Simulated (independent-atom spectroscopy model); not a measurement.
Computed as the mass-weighted sum of elemental attenuation coefficients from the Elam tables.

Task: What fraction of a narrow beam of 59.54 keV photons passes 0.30 mm of Sm₂Th₈O₁₉ (density 9.612 g/cm³)?

Result: The formula mass is 2461 g/mol (xraylib weights).

```csv
element,atoms,mass fraction,μ/ρ (cm²/g),product
Sm,2,0.1222,11.30,1.380
Th,8,0.7543,6.722,5.070
O,19,0.1235,0.1915,0.02366
```

The sum is μ/ρ = 6.474 cm²/g, so μ = 62.23 cm⁻¹ and the transmission is exp(−μt) = 0.155.
